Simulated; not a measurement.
Values for one crystal, relaxed and computed with plane-wave PAW PBE; other levels are named.

```yaml
volume_per_atom: 27.63 Å³
band_gap: 1.54 eV (indirect)
Formation energy from the elements (no fitted shifts): about -0.4 eV/atom
hole_effective_mass: 0.25, 2.1, 14 mₑ (principal values)
electron_effective_mass: 0.26, 0.74, 17 mₑ (principal values)
conduction_band_minimum: at L (3 equivalent valleys)
valence_band_maximum: off the standard path, at k = (0.000, 0.151, -0.128)
```

Task: Pick the material that matches.
A. NaCl, rock salt
B. SnS2, CdI2 type
C. MnS, nearly rock salt
D. AgCl, rock salt

Result: B, SnS2, CdI2 type

Space group P-3m1 (CdI2 type). Symmetry was held in the PBE relaxation. The volume lies over 15 % above that of the usual cell of this phase, mostly because PBE lacks the dispersion attraction that holds the layers together, so they sit too far apart. A crystal of weakly bound layers computed without a dispersion correction: the cell and the soft elastic constants depend strongly on that. The references are the lowest solids computed at this level, not always the standard phases. Spin–orbit coupling is left out wherever it is not named.

Potentials: the later of the program's two PAW sets.
